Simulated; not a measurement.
A starting guess for MoIr:

```yaml
crystal:
  lattice:
    - [2.73145, 0.00000, 0.00000]
    - [0.00000, 2.73145, 0.00000]
    - [0.00000, 0.00000, 3.78559]
  atoms:
    - { symbol: Ir, position: [0.00000, 0.00000, 0.00000] }
    - { symbol: Mo, position: [0.50000, 0.50000, 0.50000] }
```

Q: What pressure does PBE in a plane-wave PAW code find here?

A: 21.3 GPa.

Q: Cell and atoms are relaxed under the start's symmetry. What changes?

A: The volume grows by 6.1 % and the energy changes by -60 meV/atom; space group P4/mmm. Structure at the end of this first relaxation, on a coarse k-mesh:
```yaml
crystal:
  lattice:
    - [2.76417, 0.00000, 0.00000]
    - [0.00000, 2.76417, 0.00000]
    - [0.00000, 0.00000, 3.92119]
  atoms:
    - { symbol: Ir, position: [0.00000, 0.00000, 0.00000] }
    - { symbol: Mo, position: [0.50000, 0.50000, 0.50000] }
```

The start of the workflow was typed in or built on a structure type; neither database checked (COD, Materials Project) lists it. COD files the formula under space group No. 51, so this cell is another polymorph or a model. Its standing as an ambient phase is unchecked. Symmetry was held in the PBE relaxation; its stability against distortions is not shown here. The run is not spin-polarised. Scalar-relativistic: spin–orbit coupling is off unless named, which matters more the heavier the elements.

Potentials: the earlier of the program's two PAW sets.
